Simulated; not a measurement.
Starting cell, CaTiO₃ (cubic perovskite):

```yaml
crystal:
  lattice:
    - [7.76479, 0.00000, 0.00000]
    - [3.88239, 3.88239, 0.00000]
    - [0.00000, 0.00000, 3.88239]
  atoms:
    - { symbol: Ca, position: [0.00000, 0.00000, 0.00000] }
    - { symbol: Ca, position: [0.50000, 0.00000, 0.00000] }
    - { symbol: Ti, position: [0.00000, 0.50000, 0.50000] }
    - { symbol: Ti, position: [0.50000, 0.50000, 0.50000] }
    - { symbol: O, position: [0.75000, 0.50000, 0.50000] }
    - { symbol: O, position: [0.25000, 0.50000, 0.50000] }
    - { symbol: O, position: [0.00000, 0.50000, 0.00000] }
    - { symbol: O, position: [0.50000, 0.50000, 0.00000] }
    - { symbol: O, position: [0.25000, 0.00000, 0.50000] }
    - { symbol: O, position: [0.75000, 0.00000, 0.50000] }
```

A phonon eigenvector at M = (0.5, 0.5, 0.0) is frozen into this cell: atom i moves by Q times the vector below, so Q is the largest atomic displacement, in Å. The cell is held. (q is in reciprocal vectors of the primitive cell; the cell shown is doubled to hold the pattern.)

| atom | x | y | z |
|---|---|---|---|
| O5 | 0.000 | 1.000 | 0.000 |
| O6 | 0.000 | -1.000 | 0.000 |
| O9 | -1.000 | 0.000 | 0.000 |
| O10 | 1.000 | 0.000 | 0.000 |

Atoms not listed stay in place.

These are PBE (plane waves to 420 eV, PAW, scalar-relativistic) values and carry that method's errors. k mesh 9×9×9 (Γ-centred), Fermi-Dirac smearing 0.05 eV. E stands for the smeared free energy. Compression counts positive. CaTiO3 is run without spin polarisation. CaTiO3 was relaxed with its symmetry unable to fall. The PAW data are the program's earlier set. This is a high-temperature form of CaTiO3. ΔE is measured from the undisplaced structure.

Problem. Give the computed ΔE (eV/cell) and P (GPa) at Q (Å) = -0.660, -0.550, -0.330, -0.220, -0.110, 0.220, 0.550, 0.660.

Solution. 
```
Q (Å)   ΔE (eV/cell)  P (GPa)
------  ------------  -------
-0.660         0.311    -4.02
-0.550        -0.182    -3.82
-0.330        -0.302    -1.96
-0.220        -0.172    -0.96
-0.110        -0.049    -0.25
0.220         -0.172    -0.96
0.550         -0.182    -3.82
0.660          0.311    -4.02
```

(A displaced cell: forces are minus the slopes of the energy, force constants its curvatures, and phonons follow from these.)
